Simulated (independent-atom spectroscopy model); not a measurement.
Simulated: angle-resolved photoelectron peak ratio of a uniform film on a substrate, with effective attenuation lengths from TPP-2M inelastic mean free paths (nominal band gaps) corrected for elastic scattering by the single-scattering albedo, Dirac-Hartree-Slater cross sections, magic-angle geometry in the dipole approximation. Angles are from the surface normal. Film GaP (3.78 g/cm³) on GaN (6.15 g/cm³), photon energy 1486.7 eV, peaks P 2s (film) and N 1s (substrate).

Attenuation lengths: 2.46 nm for the film peak in the film, 2.11 nm for the substrate peak in the film and 1.67 nm in the substrate.

Question: The model is R = R∞·[1 − exp(−d/(L_f cos θ))]/exp(−d/(L_s cos θ)), with L_f and L_s the lengths of the film and substrate peaks in the film, and R∞ = 0.4979 the ratio of the two bulk signals. How thick is the film?

```csv
emission angle (°),film/substrate ratio
0,0.339
10,0.346
20,0.368
30,0.413
40,0.491
45,0.553
50,0.640
55,0.767
```

Answer: d = 1.2 nm. At normal emission 1 − exp(−d/L_f) = 0.386 and exp(−d/L_s) = 0.567, which gives R ≈ 0.339.
